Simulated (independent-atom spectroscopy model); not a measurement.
# Photoelectron survey of BaH₂

Material: BaH₂, density 4.434 g/cm³ (from a DFT-relaxed cell). Simulated survey. Each area is atoms × Dirac-Hartree-Slater cross section × dipole angular factor (unpolarised light) × TPP-2M mean free path, with flat transmission and tabulated elemental binding energies, so there are no chemical shifts. The TPP-2M gap parameter is set to 0, which shortens the paths if the solid is an insulator. Listed are full shells bound by more than 14 eV, with kinetic energy above 150 eV and area above 1 % of the strongest (a doublet is listed only if both partners pass the cuts on binding and kinetic energy, and then whole if its stronger partner passes 1 %); Auger lines and the 2s levels of N, O and F are left out, and shallow levels are bands in real solids.

Conditions: photon energy 1486.7 eV, 54.7° between source and analyser.

```tsv
binding energy (eV)	assignment	relative intensity
14.8	Ba 5p3/2	2.8
17.0	Ba 5p1/2	1.4
30.3	Ba 5s	1.4
89.9	Ba 4d5/2	23.0
92.6	Ba 4d3/2	15.9
178.6	Ba 4p3/2	17.2
192.0	Ba 4p1/2	8.4
253.5	Ba 4s	6.8
780.5	Ba 3d5/2	100.0
795.7	Ba 3d3/2	68.0
1063.0	Ba 3p3/2	32.5
1137.0	Ba 3p1/2	13.1
1293.0	Ba 3s	6.4
```

No peak is listed for H: its lines are not excited, lie outside the range or fall under the cut.
